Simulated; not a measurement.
CsCdF₃:
```
CsCdF3
1.0
    4.46156     0.00000     0.00000
    0.00000     4.46156     0.00000
    0.00000     0.00000     4.46156
Cs Cd F
1 1 3
Direct
  0.00000   0.00000   0.00000
  0.50000   0.50000   0.50000
  0.00000   0.50000   0.50000
  0.50000   0.00000   0.50000
  0.50000   0.50000   0.00000
```

x, y and z are the axes in which the lattice vectors are written.

Question: Give the high-frequency dielectric tensor and the Born effective charge tensors of the independent atoms from DFPT, PBEsol in a plane-wave PAW code.

Answer: 
ε∞:
```
2.71  0.00  0.00
0.00  2.71  0.00
0.00  0.00  2.71
```
Z* of atom 1 (Cs), rows: field, columns: displacement, in e:
```
1.36  0.00  0.00
0.00  1.36  0.00
0.00  0.00  1.36
```
Z* of atom 2 (Cd), rows: field, columns: displacement, in e:
```
2.46  0.00  0.00
0.00  2.46  0.00
0.00  0.00  2.46
```
Z* of atom 3 (F), rows: field, columns: displacement, in e:
```
-1.76   0.00   0.00
 0.00  -1.03   0.00
 0.00   0.00  -1.03
```

Static charges for comparison (Bader): Cs1 +0.90, Cd2 +1.42, F3 -0.77 e. Born charges measure polarisation by displacement and can exceed these by far.

Space group Pm-3m (cubic perovskite). The workflow started from a Materials Project entry (that database holds measured and hypothetical structures alike); the Crystallography Open Database copy checked does not list it. Whether it is the stable phase at ambient conditions was not checked. The PBEsol relaxation kept the symmetry of its start; its stability against distortions is not shown here. Scalar-relativistic: spin–orbit coupling is off unless named, which matters more the heavier the elements.

Potentials: the later of the program's two PAW sets.
